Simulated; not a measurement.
Input for the program (plane-wave DFT, PAW):

```yaml
crystal:
  lattice:
    - [7.1038708387, 0.0, 0.0]
    - [-3.5519354193, 6.1521326116, 0.0]
    - [0.0, 0.0, 5.7226304495]
  atoms:
    - { symbol: "Y", position: [0.3333333333, 0.6666666667, 0.5] }
    - { symbol: "Y", position: [0.6666666667, 0.3333333333, 0.5] }
    - { symbol: Sr, position: [0.6879141859, 0.0, 0.0] }
    - { symbol: Sr, position: [0.0, 0.6879141859, 0.0] }
    - { symbol: Sr, position: [0.3120858141, 0.3120858141, 0.0] }
    - { symbol: Sr, position: [0.0, 0.0, 0.5] }
basis:
  ecutwfc: 500
kpoints:
  mp_grid: { grid: [6, 6, 6] }
hamiltonian:
  xc: r2scan
scf:
  occupations: { method: gaussian, width: 0.1 }
output:
  forces: true
  stress: true
  eigenvalues: true
```

It can be run as
```bash
dft run input.yaml --threads 1 --pin off --backend cpu --events-out ev --progress --plain --runs-dir out  # memory cap (--max-ram) not shown
```

Theory: DFT r2SCAN, scalar-relativistic, plane waves, PAW.

Part of what the program printed, abridged:

```
Pseudopotentials: kind: paw
Pseudopotential: Y, paw, valence charge 11, recommended cutoff 500 eV (meta_gga)
Pseudopotential: Sr, paw, valence charge 10, recommended cutoff 500 eV (meta_gga)
Functional definition: r2SCAN
Crystal: 6 atoms, lattice volume = 250.102 Å³
Basis set: ecut = 500 eV, 6351 PW (Γ), exchange–correlation on 216×216×180 points (64 copies of the dense FFT grid, shifted against one another)
Bands: 38, of which v1, the nominal top of the filled ones, is band 31 counted from 1 (30 counted from 0)
Symmetry: 12 space group operations
Space group: P-62m (ITA 189), of the structure as read, at distance tolerance 6.3e-5 Å
k-points: 28 of 216 (time reversal used)
Initial density: superposition of atomic densities (neutral atoms: chi_scale 0, normalization atom), corrected by the library's trained network
Initial wavefunctions: pseudopotential atomic-orbital guess
Functional: x = r2scan, c = r2scan; τ floored in thin density (d = 2e-4 eV/Å³)
SCF iter   1: F=—  HF=-21937.377130 eV  |F-HF|=—  |Δ(HF+E_count)|=         —  Δρ=4.14e-3  dr2=6.72e-2  dr2_τ=1.66e-2  ethr=1.77e-3  ⟨swp⟩=10.5  Hψ=5453  notcnv=0
SCF iter   2: F=—  HF=-21937.604062 eV  |F-HF|=—  |Δ(HF+E_count)|=   2.27e-1  Δρ=2.94e-3  dr2=3.29e-2  dr2_τ=7.64e-4  ethr=1.08e-4  ⟨swp⟩=3.0  Hψ=2444  notcnv=0  defer=10
SCF iter   3: F=—  HF=-21937.607290 eV  |F-HF|=—  |Δ(HF+E_count)|=   3.23e-3  Δρ=7.71e-4  dr2=5.09e-3  dr2_τ=2.55e-4  ethr=5.30e-5  ⟨swp⟩=2.0  Hψ=1784  notcnv=0  defer=10
SCF iter   4: F=—  HF=-21937.607886 eV  |F-HF|=—  |Δ(HF+E_count)|=   5.95e-4  Δρ=3.22e-4  dr2=2.31e-4  dr2_τ=5.29e-5  ethr=8.22e-6  ⟨swp⟩=2.0  Hψ=1254  notcnv=0  defer=10
SCF iter   5: F=—  HF=-21937.608008 eV  |F-HF|=—  |Δ(HF+E_count)|=   1.22e-4  Δρ=1.15e-4  dr2=9.74e-5  dr2_τ=2.22e-6  ethr=3.73e-7  ⟨swp⟩=3.0  Hψ=2044  notcnv=0  defer=10
SCF iter   6: F=—  HF=-21937.607894 eV  |F-HF|=—  |Δ(HF+E_count)|=   1.13e-4  Δρ=4.27e-5  dr2=1.08e-5  dr2_τ=1.48e-7  ethr=1.57e-7  ⟨swp⟩=2.0  Hψ=1181  notcnv=0  defer=10
SCF iter   7: F=—  HF=-21937.607896 eV  |F-HF|=—  |Δ(HF+E_count)|=   1.54e-6  Δρ=9.19e-6  dr2=4.76e-7  dr2_τ=2.29e-8  ethr=1.75e-8  ⟨swp⟩=2.2  Hψ=1354  notcnv=0  defer=10
SCF iter   8: F=-21937.607896 eV  HF=-21937.607896 eV  |F-HF|=4.90e-9  |Δ(HF+E_count)|=   4.57e-8  Δρ=2.58e-6  dr2=1.98e-8  dr2_τ=2.86e-9  ethr=1.61e-10  ⟨swp⟩=10.6  Hψ=5713  notcnv=0
SCF 1 converged in 8 iterations: F = -21937.607896 eV  dr2 = 1.98e-8
SCF converged after 8 iterations
Free energy (F): -21937.607896 eV
Harris-Foulkes:  -21937.607896 eV  (|F-HF|=4.90e-9)
Internal energy: -21937.540196 eV  (E = F + TS)
E sigma→0 (E₀):  -21937.574046 eV
Entropy (-TS):   -0.067700 eV (-11.283 meV/atom)
Fermi energy:    7.067778 eV
--- Per-component energies (eV) ---
  E_band       = -794.187111
  E_kinetic    = 1581.514613
  E_local      = -4197.127759  (includes V_loc(G=0)·N_el)
  E_nonlocal   = 907.854693
  E_hartree    = 1129.621067
  E_xc         = -980.993229
  E_vxc        = -1141.674986  (∫ρ·V_xc dr)
  E_paw        = -16546.011501  (= ΣΔE_a)
  E_vpaw       = -265.420124  (= ΣTr[D̂ρ^β])
  E_aug_tail   = 0.000004  (compensation charges beyond the density's cutoff)
  E_vtau       = 61.425888  (kinetic-family band-sum trace: ∫τ·v_τ [+ j·A + Jᵃ·Aᵃ] dr)
  E_ewald      = -3831.506033
  E_core_change = -0.892053  (= ΣΔE_core)
  E_smearing   = -0.067700  (= −TS)
--- Forces (eV/Å), atoms counted from 1 ---
  atom   1  Y      0.00000000     0.00000000     0.00000000
  atom   2  Y      0.00000000     0.00000000     0.00000000
  atom   3  Sr    -0.88827239     0.00000000     0.00000000
  atom   4  Sr     0.44413620    -0.76926646     0.00000000
  atom   5  Sr     0.44413620     0.76926646     0.00000000
  atom   6  Sr     0.00000000     0.00000000     0.00000000
--- Stress (GPa, compression-positive) ---
        0.780148       0.000000       0.000000
        0.000000       0.780148       0.000000
        0.000000       0.000000       4.284429
  P = ⅓ Tr σ = 1.9482 GPa (19.482 kbar)
--- Band table (eV; the first three rows and the last of 28) ---
  k-point 0: bands = ["-38.0495", "-38.0438", "-30.1387", "-30.0362", "-30.0259", "-30.0259", "-17.4017", "-17.3876", "-17.3275", "-17.3275", "-17.2748", "-17.2748", "-11.8812", "-11.6052", "-11.6037", "-11.6037", "-11.4969", "-11.4969", "-11.4391", "-11.4273", "-11.4273", "-11.3460", "-11.3085", "-11.3085", "2.8464", "5.9182", "6.3883", "6.4836", "6.4836", "6.6505", "6.6505", "6.6794", "7.0154", "7.0154", "8.4342", "8.5105", "8.5105", "8.9445"]
  k-point 1: bands = ["-38.0495", "-38.0438", "-30.1355", "-30.0395", "-30.0259", "-30.0259", "-17.4015", "-17.3884", "-17.3277", "-17.3277", "-17.2748", "-17.2748", "-11.8873", "-11.6227", "-11.6227", "-11.5889", "-11.5045", "-11.5045", "-11.4373", "-11.3993", "-11.3993", "-11.3599", "-11.3097", "-11.3097", "3.0329", "5.7624", "6.5231", "6.5913", "6.5913", "6.6981", "6.6981", "6.7784", "7.0316", "7.0316", "8.2788", "8.3071", "8.3071", "8.8797"]
  k-point 2: bands = ["-38.0495", "-38.0438", "-30.1282", "-30.0470", "-30.0258", "-30.0258", "-17.4009", "-17.3900", "-17.3281", "-17.3281", "-17.2749", "-17.2749", "-11.8950", "-11.6535", "-11.6535", "-11.5621", "-11.5115", "-11.5115", "-11.4338", "-11.3863", "-11.3564", "-11.3564", "-11.3141", "-11.3141", "3.5568", "5.2109", "6.7837", "6.7837", "6.9024", "6.9178", "6.9178", "7.0450", "7.0547", "7.0547", "7.8797", "7.8797", "8.1502", "8.3575"]
  k-point 27: bands = ["-38.0467", "-38.0467", "-30.1240", "-30.0423", "-30.0303", "-30.0303", "-17.3957", "-17.3957", "-17.3344", "-17.3018", "-17.3018", "-17.2685", "-11.9000", "-11.6753", "-11.6753", "-11.5252", "-11.5026", "-11.5026", "-11.3962", "-11.3736", "-11.3736", "-11.3507", "-11.3374", "-11.3374", "5.2882", "5.2882", "5.7341", "5.7488", "5.7512", "5.7512", "7.2274", "7.5948", "7.5948", "7.6519", "7.9143", "7.9143", "8.3719", "8.3719"]
```

The run converged.

Time and hardware: the r2SCAN single point behind this (6 atoms in its input) took 24 s (wall time) on one thread (processor not recorded). The program was a development build.
